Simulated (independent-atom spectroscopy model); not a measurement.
## MgTi₈O₁₆: microprobe k-ratios

Material: MgTi₈O₁₆, density 3.97 g/cm³ (from a DFT-relaxed cell). k-ratios are calculated against notional pure-element standards by Monte Carlo with 8000 tracks; absorption is included, secondary fluorescence is not, and H to Be give no line. Absorption of lines under 1 keV comes from tables that are poor there, so their k-ratios are uncertain by tens of per cent; lines near an edge of the matrix are ill-defined too.

Input settings:

```yaml
task: "epma"
elements: ["Mg", "Ti", "O"]
counts: [1, 8, 16]
density: 3.97   # g/cm^3
beam_energy: 10.0   # keV
take_off_angle: 52.5   # deg
```

Beam 10 keV at normal incidence, take-off angle 52.5°.

```
 line  mass share (%)  k-ratio  k / mass fraction  escaping fraction  mean depth (nm)
Mg Kα             3.7   0.0299               0.82               0.73              230
Ti Kα            57.8    0.514               0.89               0.99              160
 O Kα            38.6    0.158               0.41               0.31              250
```

Run: 0.49 s of CPU time on 1 thread of Intel(R) Xeon(R) Processor @ 2.60GHz (shared host), peak memory 0.87 GiB. The time includes the standards where they had not yet been cached.
